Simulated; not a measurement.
One crystal and one scan (scan of one atom of the cell) at two levels, PBEsol (plane waves to 420 eV, PAW, scalar-relativistic) and PBE (plane waves to 420 eV, PAW, scalar-relativistic), each from its own relaxed cell and on its own mesh. The cell shown is that of PBEsol.

TiSi$_{2}$ (C54 type, space group Fddd)

```
TiSi2
1.0
    0.00000     4.09011     4.24993
    2.38008     0.00000     4.24993
    2.38008     4.09011     0.00000
Si Ti
4 2
Direct
  0.66372   0.33628   0.66372
  0.33628   0.66372   0.33628
  0.58628   0.91372   0.58628
  0.91372   0.58628   0.91372
  0.00000   0.00000   0.00000
  0.25000   0.25000   0.25000
```

Scan: atom 6 (Ti, nearest neighbour Si at 2.536 Å; its periodic images, 4.7 Å or more away, move with it) is displaced along Cartesian z, direction (0.000, 0.000, 1.000) in Cartesian axes, by s. The other atoms stay.

Energies are smeared free energies. TiSi2 is run without spin polarisation. TiSi2 was relaxed with its symmetry unable to fall. With partly filled bands, energies and forces of such displacements shift with the k mesh and the smearing. Percentages come from the unrounded values.

Results of PBEsol:

- Lattice constant a (Å): 4.760
- Lattice constant b (Å): 8.180
- Lattice constant c (Å): 8.500
- Relaxed volume (Å³/atom): 13.79
- Force constant k = d²E/ds² at s = 0 (finite differences) (eV/Å²): 15.25
- Shape of the curve: a single well with its minimum at or next to zero displacement

### Question
What does PBE give for the same quantities?

### Answer
```
quantity                                                            PBE     PBEsol − PBE
----------------------------------------------------------------  -----  ---------------
Lattice constant a (Å)                                            4.806  -0.046 (-1.0 %)
Lattice constant b (Å)                                            8.265  -0.085 (-1.0 %)
Lattice constant c (Å)                                            8.565  -0.065 (-0.8 %)
Relaxed volume (Å³/atom)                                          14.18   -0.39 (-2.7 %)
Force constant k = d²E/ds² at s = 0 (finite differences) (eV/Å²)  14.25   +1.00 (+7.1 %)
```

PBEsol gives the higher value for: force constant k = d²E/ds² at s = 0. PBEsol gives the lower value for: lattice constant a; lattice constant b; lattice constant c; relaxed volume. Both give the same shape of the curve: a single well with its minimum at or next to zero displacement. Neither level is exact: the differences show how much the result hangs on the functional.

(For displaced atoms, the force is minus the slope of the energy, and its curvature is a force constant, which sets phonon frequencies.)
